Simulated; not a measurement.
Polymorphs of YOF, each relaxed with PBE in a plane-wave PAW code:

A: P4/nmm
a = b = 3.860 Å, c = 5.500 Å, α = β = γ = 90.00°

| atom | site | symmetry | x | y | z |
|---|---|---|---|---|---|
| Y | 2c | 4mm | 0.0000 | 0.5000 | 0.2904 |
| O | 2b | -4m2 | 0.5000 | 0.5000 | 0.5000 |
| F | 2a | -4m2 | 0.0000 | 0.0000 | 0.0000 |

B: R-3m
a = b = 3.820 Å, c = 19.108 Å, α = β = 90.00°, γ = 120.00°

```json
[
 {"atom": "Y", "site": "6c", "symmetry": "3m", "x": "0.0000", "y": "0.0000", "z": "0.2408"},
 {"atom": "F", "site": "6c", "symmetry": "3m", "x": "0.0000", "y": "0.0000", "z": "0.3701"},
 {"atom": "O", "site": "6c", "symmetry": "3m", "x": "0.0000", "y": "0.0000", "z": "0.1218"}
]
```

**Question.** Put the candidates in order of energy per atom at 0 K, lowest first, for PBE.

**Answer.** B (+0 meV/atom), A (+8 meV/atom)

**Question.** Give each one's gap.

**Answer.** A 5.05 eV; B 4.98 eV.

Standing as an ambient phase not checked: A; B. All cells were relaxed under the symmetry of their starts (and spin orders); stability against distortions was not tested throughout. Rows with no word on spin ran without spin polarisation. Scalar-relativistic: spin–orbit coupling is off unless named, which matters more the heavier the elements.

Energies hold the estimated change up to a 700 eV cutoff; steps of a few meV lie near the error of the meshes.

Potentials: the later of the program's two PAW sets.
